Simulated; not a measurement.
LiF (rock salt, space group No. 225) at seven volumes, the unnamed program at the r²SCAN level (PAW), scaled uniformly. One row is withheld.

```json
[
 {"V (Å³/atom)": "7.227", "P (GPa)": "8.91", "gap on the k-mesh (eV)": "11.29"},
 {"V (Å³/atom)": "7.465", "P (GPa)": "5.46", "gap on the k-mesh (eV)": "10.95"},
 {"V (Å³/atom)": "7.703", "P (GPa)": "?", "gap on the k-mesh (eV)": "?"},
 {"V (Å³/atom)": "7.942", "P (GPa)": "0.00", "gap on the k-mesh (eV)": "10.33"},
 {"V (Å³/atom)": "8.180", "P (GPa)": "-2.15", "gap on the k-mesh (eV)": "10.05"},
 {"V (Å³/atom)": "8.418", "P (GPa)": "-3.99", "gap on the k-mesh (eV)": "9.79"},
 {"V (Å³/atom)": "8.656", "P (GPa)": "-5.56", "gap on the k-mesh (eV)": "9.54"}
]
```

Fit the shown pressures and predict the withheld one.

P = (3/2)B₀(x^(7/2) − x^(5/2))[1 + (3/4)(B′ − 4)(x − 1)] with x = (V₀/V)^(2/3). Least squares on the six rows gives V₀ = 7.942 Å³/atom, B₀ = 77.4 GPa, B′ = 4.22. At V = 7.703, x = 1.0206 and P = 2.52 GPa. The run itself gave 2.51 GPa.

Do the same for the gap.

A parabola in y = ln(V/V₀) gives E_g = 10.33 + (-9.6)y + (6)y² eV; at y = -0.0306 that is 10.63 eV. The run gave 10.63 eV.

Space group Fm-3m (rock salt). The cell was relaxed with r²SCAN under the symmetry of its start.

Potentials: the later of the program's two PAW sets.
